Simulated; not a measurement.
Relaxed HgS (zinc blende):

```
HgS
1.0
    0.00000     2.93793     2.93793
    2.93793     0.00000     2.93793
    2.93793     2.93793     0.00000
Hg S
1 1
Cartesian
  0.00000   0.00000   0.00000
  4.40689   4.40689   4.40689
```

In this cell atom 1 (Hg, nearest neighbour S at 2.544 Å; its periodic images, 4.2 Å or more away, move with it) is moved by s along Cartesian [111], unit vector (0.577, 0.577, 0.577); all other atoms and the cell stay fixed.

Method: PBEsol (plane waves to 420 eV, PAW, scalar-relativistic). k mesh 8×8×8 (Γ-centred), Fermi-Dirac smearing 0.05 eV. Energies are smeared free energies. With partly filled bands, energies and forces of such displacements shift with the k mesh and the smearing. At this level the bands of HgS touch or barely overlap. HgS was relaxed with its symmetry unable to fall. Spin-orbit coupling is left out, though Hg is heavy. The zero of ΔE is the undisplaced structure.

```csv
s (Å),ΔE (meV/cell)
-0.510,___
-0.408,605
-0.306,271
-0.204,96
-0.102,19
0.000,0
0.102,13
0.204,___
0.306,83
0.408,128
0.510,176
```

Q: Complete the blanks.

A: 
- -0.510, ΔE (meV/cell): 1189
- 0.204, ΔE (meV/cell): 43

(A displaced cell: forces are minus the slopes of the energy, force constants its curvatures, and phonons follow from these.)
